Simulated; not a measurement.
Input file for the program:

Input:
```yaml
crystal:
  lattice:
    - [3.156018604, 0.0, 0.0]
    - [-1.578009302, 2.7331922859, 0.0]
    - [0.0, 0.0, 12.1282544554]
  atoms:
    - { symbol: Mo, position: [0.0, 0.0, 0.25] }
    - { symbol: Mo, position: [0.0, 0.0, 0.75] }
    - { symbol: S, position: [0.3333333333, 0.6666666667, 0.3788096405] }
    - { symbol: S, position: [0.6666666667, 0.3333333333, 0.6211903595] }
    - { symbol: S, position: [0.6666666667, 0.3333333333, 0.8788096405] }
    - { symbol: S, position: [0.3333333333, 0.6666666667, 0.1211903595] }
kpoints:
  mp_grid: { grid: [10, 10, 3] }
  band_path:
    path:
      - [[0.0, 0.0, 0.0], [0.5, 0.0, 0.0], [0.3333333333, 0.3333333333, 0.0], [0.0, 0.0, 0.0], [0.0, 0.0, 0.5], [0.5, 0.0, 0.5], [0.3333333333, 0.3333333333, 0.5], [0.0, 0.0, 0.5]]  # Γ-M-K-Γ-A-L-H-A
      - [[0.5, 0.0, 0.5], [0.5, 0.0, 0.0]]  # L-M
      - [[0.3333333333, 0.3333333333, 0.5], [0.3333333333, 0.3333333333, 0.0]]  # H-K
      - [VBM, CBM]
    npoints: 12
basis: { xc_grid: 2 }
hamiltonian:
  xc: pbe
  dispersion: d3bj
  pseudopotentials: { paw: { folder: ./paw }, kind: paw }
scf:
  n_extra_bands: 12
  convergence: { dr2_threshold: 0.0000000001 }
  occupations: { method: fixed }
checkpoint: { write: static.run }
output:
  forces: true
  stress: true
  eigenvalues: true
  cutoff_correction: 700 eV
  dos:
    e_range: [-15.0, 12.0]
    de: 0.05
    nscf_kmesh: { grid: [15, 15, 4] }
    projected: { site_lists: { cell: [Mo, S] } }
```

Output (shortened):

```
Pseudopotential: Mo, paw, valence charge 14
Pseudopotential: S, paw, valence charge 6
Functional definition: PBE
Crystal: 6 atoms, lattice volume = 104.618 Å³
Basis set: ecut = 420 eV, 2033 PW (Γ), exchange–correlation on 48×48×180 points (8 copies of the dense FFT grid, shifted against one another)
Bands: 38, of which v1, the nominal top of the filled ones, is band 26 counted from 1 (25 counted from 0)
Symmetry: 24 space group operations
Space group: P63/mmc (ITA 194), of the structure as read, at distance tolerance 4.7e-5 Å
k-points: 28 of 300
SCF iter   1: F=—  HF=-13529.638121 eV  |F-HF|=—  |Δ(HF+E_count)|=         —  Δρ=6.12e-2  dr2=4.93e0  ethr=3.10e-3  ⟨swp⟩=5.1  Hψ=4430  notcnv=0  defer=230
preconditioner: auto → Resta (q_TF=auto, 2.428 Å⁻¹)
SCF iter   2: F=—  HF=-13528.466042 eV  |F-HF|=—  |Δ(HF+E_count)|=    1.17e0  Δρ=2.62e-2  dr2=1.70e0  ethr=3.10e-3  ⟨swp⟩=2.8  Hψ=2076  notcnv=0  defer=170
SCF iter   3: F=—  HF=-13528.189463 eV  |F-HF|=—  |Δ(HF+E_count)|=   2.77e-1  Δρ=1.57e-2  dr2=2.86e-1  ethr=3.10e-3  ⟨swp⟩=2.4  Hψ=1273  notcnv=0  defer=259
SCF iter   4: F=—  HF=-13528.127826 eV  |F-HF|=—  |Δ(HF+E_count)|=   6.16e-2  Δρ=3.46e-3  dr2=1.39e-2  ethr=5.50e-4  ⟨swp⟩=2.1  Hψ=1697  notcnv=0  defer=267
SCF iter   5: F=—  HF=-13528.130282 eV  |F-HF|=—  |Δ(HF+E_count)|=   2.46e-3  Δρ=7.05e-4  dr2=7.76e-4  ethr=2.67e-5  ⟨swp⟩=2.0  Hψ=1423  notcnv=0  defer=278
SCF iter   6: F=—  HF=-13528.130780 eV  |F-HF|=—  |Δ(HF+E_count)|=   4.98e-4  Δρ=2.61e-4  dr2=7.59e-5  ethr=1.49e-6  ⟨swp⟩=2.1  Hψ=1615  notcnv=0  defer=279
SCF iter   7: F=—  HF=-13528.130798 eV  |F-HF|=—  |Δ(HF+E_count)|=   1.84e-5  Δρ=5.08e-5  dr2=3.17e-6  ethr=1.46e-7  ⟨swp⟩=2.0  Hψ=1344  notcnv=0  defer=250
SCF iter   8: F=—  HF=-13528.130799 eV  |F-HF|=—  |Δ(HF+E_count)|=   5.24e-7  Δρ=1.40e-5  dr2=2.31e-7  ethr=6.10e-9  ⟨swp⟩=2.4  Hψ=1738  notcnv=0  defer=163
SCF iter  11: F=-13528.130799 eV  HF=-13528.130799 eV  |F-HF|=3.64e-12  |Δ(HF+E_count)|=  4.95e-10  Δρ=1.14e-7  dr2=1.53e-11  ethr=1.00e-12  ⟨swp⟩=16.1  Hψ=7074  notcnv=0
SCF 1 converged in 11 iterations: F = -13528.130799 eV  dr2 = 1.53e-11
NSCF: frozen V_eff on 28 k-points
NSCF: frozen V_eff on 28 k-points
NSCF: frozen V_eff on 28 k-points
NSCF: frozen V_eff on 14 k-points
NSCF: frozen V_eff on 10 k-points
NSCF: frozen V_eff on 16 k-points
NSCF: frozen V_eff on 3 k-points
NSCF: frozen V_eff on 7 k-points
NSCF: frozen V_eff on 7 k-points
NSCF: frozen V_eff on 7 k-points
NSCF: frozen V_eff on 5 k-points
NSCF: frozen V_eff on 124 k-points
NSCF: frozen V_eff on 81 k-points
SCF converged after 11 iterations
Free energy (F): -13528.130799 eV
Harris-Foulkes:  -13528.130799 eV  (|F-HF|=3.64e-12)
Internal energy: -13528.130799 eV  (E = F + TS)
E sigma→0 (E₀):  -13528.130799 eV
Estimated correction to a cutoff of 700 eV: -0.004471 eV
Fermi energy:    11.390895 eV
--- Per-component energies (eV) ---
  E_band       = -292.948695
  E_kinetic    = 1270.675962
  E_local      = -3788.514340  (includes V_loc(G=0)·N_el)
  E_nonlocal   = 433.980186
  E_hartree    = 1460.386716
  E_xc         = -709.781490
  E_vxc        = -772.692276  (∫ρ·V_xc dr)
  E_paw        = -8857.328973  (= ΣΔE_a)
  E_vpaw       = -357.171923  (= ΣTr[D̂ρ^β])
  E_aug_tail   = 0.000087  (compensation charges beyond the density's cutoff)
  E_ewald      = -3334.942443
  E_disp       = -2.606504  (pairwise vdW)
  E_smearing   =  0.000000  (= −TS)
  E_closure    =  0.000000  (closes the sum)
  Σ components = -13528.130799   (vs F -13528.130799, Δ=0.00e0)
  [band-id]    e_kinetic+e_local+e_nonlocal+2·e_hartree+e_vxc+e_vpaw+e_augmentation_tail = -292.948872   (vs E_band -292.948695, Δ=-1.77e-4)
--- Forces (eV/Å), atoms counted from 1 ---
  atom   1  Mo     0.00000000     0.00000000     0.00000000
  atom   2  Mo     0.00000000     0.00000000     0.00000000
  atom   3  S      0.00000000     0.00000000     0.00374673
  atom   4  S      0.00000000     0.00000000    -0.00374673
  atom   5  S      0.00000000     0.00000000     0.00374673
  atom   6  S      0.00000000     0.00000000    -0.00374673
  max |Σ_I F_I| component: 5.78e-18 eV/Å
--- Stress (GPa, compression-positive) ---
       -0.012560       0.000000       0.000000
        0.000000      -0.012560       0.000000
        0.000000       0.000000      -0.002954
  P = ⅓ Tr σ = -0.0094 GPa (-0.094 kbar)
--- Band table (eV; the first three rows and the last of 28) ---
  k-point 0: bands = ["-50.2109", "-50.2109", "-24.3685", "-24.3684", "-24.1271", "-24.1271", "-24.1271", "-24.1271", "-3.7590", "-3.4350", "-2.5468", "-2.0167", "4.3086", "5.4620", "7.6931", "7.9953", "7.9953", "8.0184", "8.0184", "9.1256", "9.1256", …
  k-point 1: bands = ["-50.2109", "-50.2109", "-24.3685", "-24.3685", "-24.1271", "-24.1271", "-24.1271", "-24.1271", "-3.6967", "-3.5415", "-2.3916", "-2.1334", "4.5359", "5.0851", "8.0010", "8.0010", "8.0125", "8.0125", "8.2111", "9.1294", "9.1294", …
  k-point 2: bands = ["-50.2070", "-50.2069", "-24.3607", "-24.3606", "-24.1670", "-24.1670", "-24.1362", "-24.1362", "-3.6054", "-3.2843", "-2.4727", "-1.9643", "4.4825", "5.6287", "7.4148", "7.6604", "7.6962", "8.1493", "8.1802", "8.6189", "8.8743", …
  k-point 27: bands = ["-50.1644", "-50.1644", "-24.4497", "-24.4497", "-24.3601", "-24.3601", "-24.2767", "-24.2767", "-1.4289", "-1.4082", "-1.3464", "-1.3216", "5.1370", "5.1596", "5.5916", "5.7342", "6.5605", "6.7774", "7.0142", "7.1803", "7.4418", …
```

Cost: very roughly 29 core-seconds on shared cores.

Space group P6_3/mmc. The first step of the workflow began from a Materials Project structure, measured or hypothetical. Its sites differ from those of the usual phase in this space group: another stacking or structure type. Symmetry was held in the PBE+D3(BJ) relaxation; whether a distortion lowers the energy is not shown. The run is not spin-polarised. Spin–orbit coupling is left out wherever it is not named.

Potentials: the earlier of the program's two PAW sets.

The program is a plane-wave DFT code.
